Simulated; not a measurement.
Problem. Monolayer Ti₂F₂N (M2XT2 MXene (fcc sites)-type, P-3m1 in the vacuum cell, 5 atoms) is relaxed with r²SCAN+D4 in a plane-wave PAW code. What in-plane lattice and thickness result?

Solution. a = 3.037 Å; 4.59 Å between the outermost nuclei.

Electronic character: metallic. Work function: 4.28 eV. Bader charges: F -0.79, Ti +1.75, N -1.92 e.

The layer was typed in or built on a layer type; whether it exists free-standing was not checked. Symmetry was held in the r²SCAN+D4 relaxation; whether a distortion lowers the energy is not shown. The workflow began spin-polarised and lost its moments. The compound may be a true metal, but semilocal functionals without U, or a wrong spin order, can also close a gap.

Potentials: the later of the program's two PAW sets.
